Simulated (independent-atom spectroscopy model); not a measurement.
Model calculation of the refractive index n = 1 − δ + i β from Henke atomic scattering factors, independent atoms; the tables cover 30 eV to 30 keV.

The intended calculation: Li₅Fe₄P₄O₁₆F, density 3.301 g/cm³, photon energy 22162.9 eV.

Task: This was typed. What does the program do?

```yaml
formula: Li5Fe4P4O16F
density: -3.301   # g/cm3
photon_energy: 22162.9   # eV
```

Result: It refuses the input: density must be positive. The density has a minus sign. The sound input gives δ = 1.349e-06 and β = 1.050e-08.
